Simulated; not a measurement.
**How far is this Sb3Se from the hull?**

Computed with DFT PBE, scalar-relativistic, plane waves, PAW. All cells share a 420 eV cutoff and Γ-centred k meshes spaced at most about 0.3 Å⁻¹ (about 0.25 or finer for metals, 2π included). No spin polarisation.

Energies over the elements count from the elements' standard structures at the same level, with no fitted energy shifts.

All energies are static (0 K, no zero-point motion). No dispersion correction is applied, so the spacing and binding between layers, chains or molecules are poorly described (Sb2Se3 Pnma). Spin–orbit coupling, which can matter for Sb, is left out. In Sb3Se Cmmm an odd number of electrons in the primitive cell allows no gap without spin; a larger cell or a magnetic state could open one. The reference form of Se is held partly by dispersion forces, which this level lacks.

The competitors are the elements and 2 reference phases of this chemical system (from databases or known types: Sb2Se3, SbSe), relaxed at the same level; other known phases may be missing.

The candidate was reached from: Nb3Au type (Cmmm).

```
Sb Se
1.0
     1.87682   -2.87084    0.00000
     1.87682    2.87084    0.00000
     0.00000    0.00000    9.68826
Sb Se
3 1
Direct
  0.50000 0.50000 0.77093
  0.00000 0.00000 0.50000
  0.50000 0.50000 0.22907
  0.00000 0.00000 0.00000
```

**Question.** Into what would it decompose?

**Answer.** Its formation energy is 0.225 eV/atom. The lowest competing mixture at this composition is this:

```
 phase    space group             source  share of atoms  ΔE_f (eV/atom)
    Sb              -            element          0.5833         -0.0015
Sb2Se3  Pnma (No. 62)  Materials Project          0.4167          -0.263
```

The lowest database cell of Sb (-0.0015) lies slightly below the reference, hence the non-zero entry.

The mixture lies at -0.110 eV/atom, and the candidate lies 0.34 eV/atom above it. The candidate matches no cell in the subsets of the Crystallography Open Database and the Materials Project at hand. A phase this far over the hull is unlikely to be made.
